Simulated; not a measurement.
Input file for the program:

Input:
```yaml
crystal:
  lattice:
    - [2.9431494989, 0.0, 0.0]
    - [-1.4715747494, 2.5236061715, 0.0]
    - [0.0, 0.0, 40.0]
  periodic: [true, true, false]
  atoms:
    - { symbol: N, position: [0.3333333333, 0.6666666667, 0.4123353934] }
    - { symbol: Si, position: [0.6666666667, 0.3333333333, 0.4249483166] }
    - { symbol: N, position: [0.6666666667, 0.3333333333, 0.4686429643] }
    - { symbol: W, position: [0.0, 0.0, 0.5] }
    - { symbol: N, position: [0.6666666667, 0.3333333333, 0.5313570357] }
    - { symbol: Si, position: [0.6666666667, 0.3333333333, 0.5750516834] }
    - { symbol: N, position: [0.3333333333, 0.6666666667, 0.5876646066] }
kpoints:
  mp_grid: { grid: [18, 18, 1] }
basis: { xc_grid: 2 }
hamiltonian:
  xc: pbe
  pseudopotentials: { kind: paw }
scf:
  occupations: { method: gaussian, width: 0.005 }
relax:
  f_tol: 0.005
  max_steps: 150
output:
  eigenvalues: true
  stress: true
  write_potential: true
  volumetric_format: []
```

Output (shortened):

```
WARN output.stress: scf.convergence.dr2_threshold = 2.5e-8 eV (the default of a walk held to its f_tol) is looser than the 7e-10 eV advised for a printed …
Pseudopotential: N, paw, valence charge 5
Pseudopotential: Si, paw, valence charge 4
Pseudopotential: W, paw, valence charge 14
Functional definition: PBE
Crystal: 7 atoms, lattice volume = 297.094 Å³
Basis set: ecut = 420 eV, 5737 PW (Γ), exchange–correlation on 40×40×540 points (8 copies of the dense FFT grid, shifted against one another)
Bands: 28, of which v1, the nominal top of the filled ones, is band 21 counted from 1 (20 counted from 0)
Symmetry: 4 space group operations
Space group: Amm2 (ITA 38), of the structure as read, at distance tolerance 6.7e-5 Å
k-points: 91 of 324 (time reversal used)
SCF iter   1: F=—  HF=-13198.926202 eV  |F-HF|=—  |Δ(HF+E_count)|=         —  Δρ=2.88e-3  dr2=2.65e-2  ethr=1.77e-3  ⟨swp⟩=14.9  Hψ=23227  notcnv=0  defer=1
preconditioner: auto → Resta (q_TF=auto, 1.969 Å⁻¹)
SCF iter   2: F=—  HF=-13198.928464 eV  |F-HF|=—  |Δ(HF+E_count)|=   2.26e-3  Δρ=1.82e-3  dr2=7.27e-3  ethr=6.31e-5  ⟨swp⟩=5.5  Hψ=8327  notcnv=0  defer=117
SCF iter   3: F=—  HF=-13198.929148 eV  |F-HF|=—  |Δ(HF+E_count)|=   6.84e-4  Δρ=9.24e-4  dr2=1.77e-3  ethr=1.73e-5  ⟨swp⟩=4.8  Hψ=6256  notcnv=0  defer=117
SCF iter   4: F=—  HF=-13198.930084 eV  |F-HF|=—  |Δ(HF+E_count)|=   9.37e-4  Δρ=4.00e-4  dr2=3.81e-4  ethr=4.21e-6  ⟨swp⟩=4.7  Hψ=6076  notcnv=0  defer=117
SCF iter   5: F=—  HF=-13198.930309 eV  |F-HF|=—  |Δ(HF+E_count)|=   2.24e-4  Δρ=9.10e-5  dr2=1.89e-5  ethr=9.07e-7  ⟨swp⟩=4.4  Hψ=6235  notcnv=0  defer=117
SCF iter   6: F=—  HF=-13198.930319 eV  |F-HF|=—  |Δ(HF+E_count)|=   1.07e-5  Δρ=2.49e-5  dr2=1.79e-6  ethr=4.51e-8  ⟨swp⟩=3.5  Hψ=5878  notcnv=0  defer=117
iter 7 did not close the SCF: its close was put off until two iterations running show no level that it waits for move by more than its bar …
SCF iter   7: F=-13198.930319 eV  HF=-13198.930320 eV  |F-HF|=9.67e-8  |Δ(HF+E_count)|=   2.43e-7  Δρ=6.90e-6  dr2=1.66e-7  ethr=1.49e-9  ⟨swp⟩=34.6  Hψ=36822  notcnv=0
iter 8 did not close the SCF: its close was put off until two iterations running show no level that it waits for move by more than its bar …
SCF iter   8: F=-13198.930320 eV  HF=-13198.930320 eV  |F-HF|=1.36e-8  |Δ(HF+E_count)|=   3.09e-8  Δρ=1.97e-6  dr2=7.45e-9  ethr=3.95e-10  ⟨swp⟩=14.1  Hψ=25852  notcnv=0
SCF iter   9: F=-13198.930320 eV  HF=-13198.930320 eV  |F-HF|=1.24e-10  |Δ(HF+E_count)|=   1.47e-8  Δρ=3.36e-7  dr2=2.59e-10  ethr=1.77e-11  ⟨swp⟩=12.9  Hψ=24276  notcnv=0
SCF 1 converged in 9 iterations: F = -13198.930320 eV  dr2 = 2.59e-10
relax step   1: F+E_penalty+E_count = -13198.93031952 eV  Δ(F+E_penalty+E_count) = +0.000e0 eV  max|allowed force component| = 1.255e-1 eV/Å  Δτ_max = 0.0000 Å  (9 SCF iters, dr2 threshold 6.25e-7 eV, accepted)
Crystal: 7 atoms, lattice volume = 297.094 Å³
iter 1 solved again at ethr=5.42e-6 eV; its pass at ethr=3.10e-3 eV (dr2=2.28e-3 eV) is discarded
SCF iter   1: F=—  HF=-13198.932366 eV  |F-HF|=—  |Δ(HF+E_count)|=         —  Δρ=9.23e-4  dr2=2.41e-3  ethr=5.42e-6  ⟨swp⟩=4.7  Hψ=11822  notcnv=0  defer=121
preconditioner: auto → Resta (q_TF=auto, 1.969 Å⁻¹)
SCF iter   2: F=—  HF=-13198.931774 eV  |F-HF|=—  |Δ(HF+E_count)|=   5.93e-4  Δρ=3.90e-4  dr2=3.30e-4  ethr=5.42e-6  ⟨swp⟩=4.0  Hψ=5214  notcnv=0  defer=121
SCF iter   3: F=—  HF=-13198.931799 eV  |F-HF|=—  |Δ(HF+E_count)|=   2.58e-5  Δρ=2.00e-4  dr2=1.12e-4  ethr=7.85e-7  ⟨swp⟩=4.3  Hψ=6584  notcnv=0  defer=121
SCF iter   4: F=—  HF=-13198.931788 eV  |F-HF|=—  |Δ(HF+E_count)|=   1.17e-5  Δρ=7.04e-5  dr2=1.32e-5  ethr=2.66e-7  ⟨swp⟩=3.1  Hψ=4986  notcnv=0  defer=121
SCF iter   5: F=—  HF=-13198.931787 eV  |F-HF|=—  |Δ(HF+E_count)|=   1.27e-6  Δρ=2.56e-5  dr2=1.43e-6  ethr=3.14e-8  ⟨swp⟩=3.5  Hψ=5683  notcnv=0  defer=121
iter 6 did not close the SCF: its close was put off until two iterations running show no level that it waits for move by more than its bar …
SCF iter   6: F=-13198.931786 eV  HF=-13198.931786 eV  |F-HF|=3.46e-8  |Δ(HF+E_count)|=   6.82e-8  Δρ=8.12e-6  dr2=1.34e-7  ethr=2.35e-9  ⟨swp⟩=31.2  Hψ=34883  notcnv=0
iter 7 did not close the SCF: its close was put off until two iterations running show no level that it waits for move by more than its bar …
SCF iter   7: F=-13198.931786 eV  HF=-13198.931786 eV  |F-HF|=5.92e-9  |Δ(HF+E_count)|=   1.01e-8  Δρ=2.29e-6  dr2=7.22e-9  ethr=3.18e-10  ⟨swp⟩=14.3  Hψ=25831  notcnv=0
SCF iter   8: F=-13198.931786 eV  HF=-13198.931786 eV  |F-HF|=6.00e-10  |Δ(HF+E_count)|=   5.91e-9  Δρ=5.65e-7  dr2=4.84e-10  ethr=1.72e-11  ⟨swp⟩=12.4  Hψ=23880  notcnv=0
SCF 2 converged in 8 iterations: F = -13198.931786 eV  dr2 = 4.84e-10
relax step   2: F+E_penalty+E_count = -13198.93178645 eV  Δ(F+E_penalty+E_count) = -1.467e-3 eV  max|allowed force component| = 7.413e-2 eV/Å  Δτ_max = 0.0102 Å  (8 SCF iters, dr2 threshold 9.85e-7 eV, accepted)
Crystal: 7 atoms, lattice volume = 297.094 Å³
SCF iter   1: F=—  HF=-13198.932221 eV  |F-HF|=—  |Δ(HF+E_count)|=         —  Δρ=2.71e-4  dr2=2.48e-4  ethr=4.09e-6  ⟨swp⟩=4.0  Hψ=6986  notcnv=0  defer=121
preconditioner: auto → Resta (q_TF=auto, 1.969 Å⁻¹)
SCF iter   2: F=—  HF=-13198.932189 eV  |F-HF|=—  |Δ(HF+E_count)|=   3.16e-5  Δρ=1.29e-4  dr2=4.27e-5  ethr=5.91e-7  ⟨swp⟩=3.7  Hψ=7016  notcnv=0  defer=121
SCF iter   3: F=—  HF=-13198.932184 eV  |F-HF|=—  |Δ(HF+E_count)|=   5.04e-6  Δρ=7.35e-5  dr2=2.90e-5  ethr=1.02e-7  ⟨swp⟩=3.2  Hψ=5282  notcnv=0  defer=121
SCF iter   4: F=—  HF=-13198.932179 eV  |F-HF|=—  |Δ(HF+E_count)|=   5.29e-6  Δρ=2.17e-5  dr2=6.25e-7  ethr=6.91e-8  ⟨swp⟩=2.7  Hψ=3641  notcnv=0  defer=121
SCF iter   5: F=-13198.932179 eV  HF=-13198.932179 eV  |F-HF|=2.45e-8  |Δ(HF+E_count)|=   2.34e-7  Δρ=4.23e-6  dr2=4.92e-8  ethr=8.18e-10  ⟨swp⟩=28.7  Hψ=35507  notcnv=0
SCF 3 converged in 5 iterations: F = -13198.932179 eV  dr2 = 4.92e-8
relax step   3: F+E_penalty+E_count = -13198.93217928 eV  Δ(F+E_penalty+E_count) = -3.928e-4 eV  max|allowed force component| = 3.016e-2 eV/Å  Δτ_max = 0.0024 Å  (5 SCF iters, dr2 threshold 3.43e-7 eV, accepted)
Crystal: 7 atoms, lattice volume = 297.094 Å³
SCF iter   1: F=—  HF=-13198.932170 eV  |F-HF|=—  |Δ(HF+E_count)|=         —  Δρ=8.48e-5  dr2=2.55e-5  ethr=5.73e-7  ⟨swp⟩=2.9  Hψ=6275  notcnv=0  defer=121
preconditioner: auto → Resta (q_TF=auto, 1.969 Å⁻¹)
SCF iter   2: F=—  HF=-13198.932220 eV  |F-HF|=—  |Δ(HF+E_count)|=   5.00e-5  Δρ=3.78e-5  dr2=4.47e-6  ethr=6.07e-8  ⟨swp⟩=4.3  Hψ=7455  notcnv=0  defer=121
SCF iter   3: F=—  HF=-13198.932219 eV  |F-HF|=—  |Δ(HF+E_count)|=   5.97e-7  Δρ=2.09e-5  dr2=1.62e-6  ethr=1.06e-8  ⟨swp⟩=3.1  Hψ=4954  notcnv=0  defer=121
SCF iter   4: F=-13198.932219 eV  HF=-13198.932219 eV  |F-HF|=1.96e-9  |Δ(HF+E_count)|=   2.64e-7  Δρ=6.29e-6  dr2=5.21e-8  ethr=3.58e-10  ⟨swp⟩=23.5  Hψ=34558  notcnv=0
SCF 4 converged in 4 iterations: F = -13198.932219 eV  dr2 = 5.21e-8
relax step   4: F+E_penalty+E_count = -13198.93221895 eV  Δ(F+E_penalty+E_count) = -3.967e-5 eV  max|allowed force component| = 9.804e-3 eV/Å  Δτ_max = 0.0008 Å  (4 SCF iters, dr2 threshold 1.50e-7 eV, accepted)
Crystal: 7 atoms, lattice volume = 297.094 Å³
SCF iter   1: F=—  HF=-13198.932161 eV  |F-HF|=—  |Δ(HF+E_count)|=         —  Δρ=4.29e-5  dr2=6.03e-6  ethr=2.36e-7  ⟨swp⟩=2.1  Hψ=6042  notcnv=0  defer=121
preconditioner: auto → Resta (q_TF=auto, 1.969 Å⁻¹)
SCF iter   2: F=—  HF=-13198.932224 eV  |F-HF|=—  |Δ(HF+E_count)|=   6.38e-5  Δρ=2.19e-5  dr2=1.31e-6  ethr=1.44e-8  ⟨swp⟩=4.3  Hψ=7247  notcnv=0  defer=121
SCF iter   3: F=—  HF=-13198.932224 eV  |F-HF|=—  |Δ(HF+E_count)|=   1.39e-7  Δρ=1.20e-5  dr2=4.53e-7  ethr=3.12e-9  ⟨swp⟩=3.3  Hψ=4868  notcnv=0  defer=121
SCF iter   4: F=-13198.932224 eV  HF=-13198.932224 eV  |F-HF|=3.07e-10  |Δ(HF+E_count)|=   5.68e-8  Δρ=3.41e-6  dr2=1.60e-8  ethr=5.95e-11  ⟨swp⟩=20.7  Hψ=33093  notcnv=0
SCF 5 converged in 4 iterations: F = -13198.932224 eV  dr2 = 1.60e-8
relax step   5: F+E_penalty+E_count = -13198.93222430 eV  Δ(F+E_penalty+E_count) = -5.348e-6 eV  max|allowed force component| = 4.280e-4 eV/Å  Δτ_max = 0.0005 Å  (4 SCF iters, accepted)
WARN: The output density's exchange-correlation potential varies sharply where the density is thin …
the relaxation is at rest under the 4 symmetry operations that the run kept from its start: a minimum is not shown …
SCF converged after 4 iterations
Stability not checked: this state was not tested for a lower state beside it, because too few of the mixer's solves of this state at the end of the SCF gave a …
Free energy (F): -13198.932224 eV
Harris-Foulkes:  -13198.932224 eV  (|F-HF|=3.07e-10)
Internal energy: -13198.932224 eV  (E = F + TS)
E sigma→0 (E₀):  -13198.932224 eV
Fermi energy:    -4.108395 eV
--- Per-component energies (eV) ---
  E_band       = -857.495768
  E_kinetic    = 1072.175531
  E_local      = -160274.471534  (includes V_loc(G=0)·N_el)
  E_nonlocal   = 228.757089
  E_hartree    = 79483.653714
  E_xc         = -622.250098
  E_vxc        = -644.052752  (∫ρ·V_xc dr)
  E_paw        = -10097.799071  (= ΣΔE_a)
  E_vpaw       = -207.205811  (= ΣTr[D̂ρ^β])
  E_aug_tail   = 0.000378  (compensation charges beyond the density's cutoff)
  E_ewald      = 77011.001768
  E_smearing   =  0.000000  (= −TS)
  E_closure    =  0.000000  (closes the sum)
  Σ components = -13198.932224   (vs F -13198.932224, Δ=0.00e0)
  [band-id]    e_kinetic+e_local+e_nonlocal+2·e_hartree+e_vxc+e_vpaw+e_augmentation_tail = -857.489672   (vs E_band -857.495768, Δ=6.10e-3)
--- Forces (eV/Å), atoms counted from 1 ---
  atom   1  N      0.00000000     0.00000706     0.00021104
  atom   2  Si     0.00000000     0.00003297    -0.00029663
  atom   3  N      0.00000000     0.00015655     0.00017507
  atom   4  W      0.00000000    -0.00043383     0.00000000
  atom   5  N      0.00000000     0.00015655    -0.00017507
  atom   6  Si     0.00000000     0.00003297     0.00029663
  atom   7  N      0.00000000     0.00000706    -0.00021104
  max |Σ_I F_I| component: 4.07e-5 eV/Å
--- 2D stress c σ (N/m, compression-positive) ---
       -5.343812       0.000000       0.000000
        0.000000      -1.502902       0.000000
        0.000000       0.000000       0.000000
  P = ½ c Tr σ = -3.4234 N/m
--- Band table (eV; the first three rows and the last of 91) ---
  k-point 0: bands = ["-79.4833", "-43.7695", "-43.4540", "-43.4338", "-24.0386", "-23.8784", "-21.8307", "-20.1566", "-14.3837", "-11.2771", "-9.6355", "-9.5164", "-9.2501", "-9.2217", "-9.1236", "-9.0823", "-8.9872", "-7.9257", "-7.8738", "-7.6947", …
  k-point 1: bands = ["-79.4817", "-43.7648", "-43.4598", "-43.4592", "-23.9868", "-23.8303", "-21.7807", "-20.1520", "-14.3261", "-11.2924", "-9.7271", "-9.6084", "-9.3857", "-9.2817", "-9.2358", "-9.1067", "-9.0988", "-7.9888", "-7.9810", "-7.5867", …
  k-point 2: bands = ["-79.4768", "-43.7513", "-43.5320", "-43.4762", "-23.8334", "-23.6874", "-21.6368", "-20.1396", "-14.1653", "-11.3469", "-10.2264", "-10.0232", "-9.6664", "-9.5974", "-9.4477", "-9.0735", "-8.9892", "-8.1623", "-8.1234", "-7.5277", …
  k-point 90: bands = ["-79.4299", "-44.0845", "-43.7677", "-43.6167", "-21.6109", "-21.6033", "-20.3609", "-20.2210", "-14.5183", "-14.3044", "-12.5764", "-12.2457", "-11.9649", "-11.4627", "-10.7619", "-10.3986", "-8.9331", "-8.3252", "-7.9100", "-7.6892", …
  ° read free of the cell's end (the report's vacuum.weakly_bound_levels)
--- Relaxed structure (5 steps of the walk, 5 accepted, 0 SCFs on fresh bases) ---
  F+E_penalty+E_count = -13198.93222430 eV   max|allowed force component| = 4.280e-4 eV/Å
  cell:  # Å, volume = 297.0940 Å³
    - [2.9431494989, -2.915608523855512e-11, 0.0]
    - [-1.471574749425, 2.523606171514578, 0.0]
    - [0.0, 0.0, 40.0]
  atoms:
    - { symbol: N, position: [0.33197686268371673, 0.6639537253674335, 0.4125719134029628] }
    - { symbol: Si, position: [0.6662774764429553, 0.33255495288591047, 0.4250354886055394] }
    - { symbol: N, position: [0.6676753359996898, 0.33535067199937946, 0.46875386221549464] }
    - { symbol: W, position: [0.0014739830472767887, 0.0029479660945535774, 0.5] }
    - { symbol: N, position: [0.6676753359996898, 0.33535067199937946, 0.5312461377845055] }
    - { symbol: Si, position: [0.6662774764429553, 0.33255495288591047, 0.5749645113944606] }
    - { symbol: N, position: [0.33197686268371673, 0.6639537253674335, 0.5874280865970373] }
```

Cost: around 12 core-minutes (rough) on shared cores.

This run is a variant of the relaxed cell: strain +1 % along x, +0 % along y, atoms relaxed.

The layer was typed in or built on a layer type; whether it exists free-standing was not checked. The strained cell keeps its size and symmetry.

Potentials: the later of the program's two PAW sets.

The program is a plane-wave DFT code.
